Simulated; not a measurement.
Formation energies at 0 K from LDA in a plane-wave PAW code, against the elements in the same set-up, with no fitted corrections:

```tsv
phase	ΔH_f (eV/atom)
ScAl2, cubic Laves (MgCu2 type)	-0.506
ScAl3, Cu3Au type	-0.501
ScAl, CsCl type	-0.491
Sc2Al, P6_3/mmc (Sc on 2a, Sc on 2d, Al on 2c)	-0.363
```

### Question
Is Sc2Al, P6_3/mmc (Sc on 2a, Sc on 2d, Al on 2c) stable against these phases and the elements?

### Answer
The lowest competing mixture is 0.67 ScAl + 0.33 Sc (fractions of atoms) at -0.327 eV/atom, so it lies 35 meV/atom below it and is stable within this set. The full set behind this holds at least three quarters of the ordered compounds of these elements in the selection from the Crystallography Open Database that was checked; others could change the result.

Standing as an ambient phase not checked: Sc2Al, P6_3/mmc (Sc on 2a, Sc on 2d, Al on 2c); ScAl2, cubic Laves (MgCu2 type); ScAl, CsCl type. All cells were relaxed under the symmetry of their starts (and spin orders); stability against distortions was not tested throughout. Rows with no word on spin ran without spin polarisation.

Potentials: the later of the program's two PAW sets.

Formation energies count from the lowest solids of the elements computed at the same level, not from gases.
